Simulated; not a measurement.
An unnamed-code run. Input:

Unnamed-code input:
```yaml
crystal:
  lattice:
    - [2.2899999244, 0.0, 0.0]
    - [-1.1449999622, 1.9831981092, 0.0]
    - [0.0, 0.0, 3.58843]
  atoms:
    - { symbol: Be, position: [0.3333333333, 0.6666666667, 0.75] }
    - { symbol: Be, position: [0.6666666667, 0.3333333333, 0.25] }
kpoints:
  mp_grid: { grid: [16, 16, 9] }
basis: { xc_grid: 2 }
hamiltonian:
  xc: pbe
  pseudopotentials: { kind: paw }
scf:
  occupations: { method: gaussian, width: 0.1 }
relax:
  f_tol: 0.02
  max_steps: 150
  cell: {}
output: { eigenvalues: true }
```

Output (shortened):

```
Relaxation: its limit of steps is 150 (relax.max_steps)
Pseudopotentials: kind: paw
Pseudopotential: Be, paw, valence charge 2
Functional definition: PBE
Crystal: 2 atoms, lattice volume = 16.297 Å³
Basis set: ecut = 420 eV, 311 PW (Γ), exchange–correlation on 32×32×48 points (8 copies of the dense FFT grid, shifted against one another)
Bands: 6, of which v1, the nominal top of the filled ones, is band 2 counted from 1 (1 counted from 0)
Symmetry: 24 space group operations
Space group: P63/mmc (ITA 194), of the structure as read, at distance tolerance 2.5e-5 Å
k-points: 150 of 2304
Initial wavefunctions: pseudopotential atomic-orbital guess
Eigensolver: davidson
Functional: x = pbe(κ = 0.804, μ = 0.2195149727645171), c = pbe(β = 0.06672455060314922)
all-band conjugate gradients solve this SCF's bands
SCF 1 converged in 6 iterations: F = -185.527261 eV  dr2 = 7.97e-14
relax step   1: F+E_penalty+E_count = -185.52726088 eV  Δ(F+E_penalty+E_count) = +0.000e0 eV  max|allowed force component| = 4.348e-16 eV/Å  Δτ_max = 0.0000 Å  P = -3.467 GPa  Ω = 16.297 Å³  (6 SCF iters, dr2 threshold 1.00e-7 eV, accepted)
density extrapolation: transplant  |δρ|_rms = 1.314e-2 e/Å³  SAD shift = 4.440e-3 e/Å³
Crystal: 2 atoms, lattice volume = 16.015 Å³
Initial density: handed on by an earlier stage of this run
Initial wavefunctions: those handed on with the density
SCF 2 converged in 3 iterations: F = -185.531713 eV  dr2 = 2.17e-9
relax step   2: F+E_penalty+E_count = -185.53171343 eV  Δ(F+E_penalty+E_count) = -4.453e-3 eV  max|allowed force component| = 1.480e-16 eV/Å  Δτ_max = 0.0000 Å  P = -1.468 GPa  Ω = 16.015 Å³  energy of the carried Pulay correction = +7.601e-5 eV  (3 SCF …
density extrapolation: transplant  |δρ|_rms = 1.332e-2 e/Å³  SAD shift = 3.246e-3 e/Å³
Crystal: 2 atoms, lattice volume = 15.814 Å³
SCF 3 converged in 3 iterations: F = -185.532658 eV  dr2 = 1.37e-9
relax step   3: F+E_penalty+E_count = -185.53265808 eV  Δ(F+E_penalty+E_count) = -9.447e-4 eV  max|allowed force component| = 2.498e-16 eV/Å  Δτ_max = 0.0000 Å  P = +0.060 GPa  Ω = 15.814 Å³  energy of the carried Pulay correction = +1.309e-4 eV  (3 SCF …
density extrapolation: transplant  |δρ|_rms = 1.349e-2 e/Å³  SAD shift = 1.183e-4 e/Å³
Crystal: 2 atoms, lattice volume = 15.821 Å³
SCF 4 converged in 2 iterations: F = -185.532659 eV  dr2 = 4.35e-8
relax step   4: F+E_penalty+E_count = -185.53265859 eV  Δ(F+E_penalty+E_count) = -5.100e-7 eV  max|allowed force component| = 4.903e-16 eV/Å  Δτ_max = 0.0000 Å  P =  0.000 GPa  Ω = 15.821 Å³  energy of the carried Pulay correction = +1.289e-4 eV  (2 SCF …
Crystal: 2 atoms, lattice volume = 15.821 Å³
Initial wavefunctions: pseudopotential atomic-orbital guess (no wavefunctions were taken with the density)
SCF 5 converged in 4 iterations: F = -185.532544 eV  dr2 = 6.34e-12
relax step   5: F+E_penalty+E_count = -185.53254434 eV  Δ(F+E_penalty+E_count) = +1.143e-4 eV  max|allowed force component| = 4.441e-16 eV/Å  Δτ_max = 0.0000 Å  P = -0.010 GPa  Ω = 15.821 Å³  stress off target by 5.69e-2 GPa  SCF on the basis re-selected at …
density extrapolation: transplant  |δρ|_rms = 1.347e-2 e/Å³  SAD shift = 1.879e-5 e/Å³
Crystal: 2 atoms, lattice volume = 15.820 Å³
SCF 6 converged in 2 iterations: F = -185.532545 eV  dr2 = 5.97e-9
relax step   6: F+E_penalty+E_count = -185.53254503 eV  Δ(F+E_penalty+E_count) = -6.913e-7 eV  max|allowed force component| = 1.203e-16 eV/Å  Δτ_max = 0.0000 Å  P = +0.000 GPa  Ω = 15.820 Å³  energy of the carried Pulay correction = +2.195e-7 eV  (2 SCF …
Crystal: 2 atoms, lattice volume = 15.820 Å³
SCF 7 converged in 5 iterations: F = -185.532545 eV  dr2 = 9.13e-13
relax step   7: F+E_penalty+E_count = -185.53254455 eV  Δ(F+E_penalty+E_count) = +4.801e-7 eV  max|allowed force component| = 9.252e-17 eV/Å  Δτ_max = 0.0000 Å  P = +0.000 GPa  Ω = 15.820 Å³  stress off target by 8.38e-4 GPa  SCF on the basis re-selected at …
SCF converged after 5 iterations
Stability not checked: this state was not tested for a lower state beside it, because too few of the mixer's solves of this state at the end of the SCF gave a …
Free energy (F): -185.532545 eV
Harris-Foulkes:  -185.532545 eV  (|F-HF|=5.12e-13)
Internal energy: -185.531886 eV  (E = F + TS)
E sigma→0 (E₀):  -185.532215 eV
Entropy (-TS):   -0.000658 eV (-0.329 meV/atom)
Fermi energy:    8.098208 eV
--- Per-component energies (eV) ---
  E_band       = 12.260297
  E_kinetic    = 42.057089
  E_local      = 5.662525  (includes V_loc(G=0)·N_el)
  E_nonlocal   = 8.889077
  E_hartree    = 0.082684
  E_xc         = -39.600304
  E_vxc        = -41.659267  (∫ρ·V_xc dr)
  E_paw        = -119.150299  (= ΣΔE_a)
  E_vpaw       = -2.854492  (= ΣTr[D̂ρ^β])
  E_aug_tail   = -0.000001  (compensation charges beyond the density's cutoff)
  E_ewald      = -83.472656
  E_smearing   = -0.000658  (= −TS)
  E_closure    =  0.000000  (closes the sum)
  Σ components = -185.532545   (vs F -185.532545, Δ=0.00e0)
--- Forces (eV/Å), atoms counted from 1 ---
  atom   1  Be     0.00000000     0.00000000     0.00000000
  atom   2  Be     0.00000000     0.00000000     0.00000000
  max |Σ_I F_I| component: 1.11e-16 eV/Å
--- Stress (GPa, compression-positive) ---
        0.000565       0.000000       0.000000
        0.000000       0.000565       0.000000
        0.000000       0.000000      -0.000838
  P = ⅓ Tr σ = 0.0001 GPa (0.001 kbar)
  The stress holds the Pulay correction. Without it, at fixed plane waves, as pw.x and ABINIT print it: P = -0.0447 GPa
  The stress includes an estimate of the error left by incomplete SCF convergence (largest component  0.0000 GPa; it does not cover the PAW one-centre terms).
--- Band table (eV; the first three rows and the last of 150) ---
  k-point 0: bands = ["-3.2241", "3.7092", "9.2830", "24.0447", "24.0447", "26.9133"]
  k-point 1: bands = ["-3.1167", "3.1014", "10.1414", "24.1428", "24.1428", "26.8787"]
  k-point 2: bands = ["-2.7944", "1.8726", "12.1163", "24.4283", "24.4283", "26.2193"]
  k-point 149: bands = ["6.4115", "6.7930", "8.3943", "9.3935", "14.3966", "14.6133"]
  band table: 6 of 6 bands, residual norms ≤ 1.0e-3 eV
--- Relaxed structure (5 steps of the walk, 5 accepted, 2 SCFs on fresh bases) ---
  F+E_penalty+E_count = -185.53254455 eV   max|allowed force component| = 9.252e-17 eV/Å   (the final SCF, on the basis selected at the relaxed cell)
to start a new deck from the relaxed geometry:
  cell:  # Å, volume = 15.8200 Å³
    - [2.2660308622166063, 0.0, 0.0]
    - [-1.1330154311083032, 1.9624402924391358, 0.0]
    - [0.0, 0.0, 3.5574911410276067]
  atoms:
    - { symbol: Be, position: [0.3333333333333333, 0.6666666666666666, 0.75] }
    - { symbol: Be, position: [0.6666666666666666, 0.3333333333333333, 0.25] }
```

Cost: roughly 11 core-seconds on shared cores.

Space group P6_3/mmc (hcp (Mg type)). The PBE relaxation kept the symmetry of its start.

Potentials: the later of the program's two PAW sets.

The unnamed code is a plane-wave DFT program.
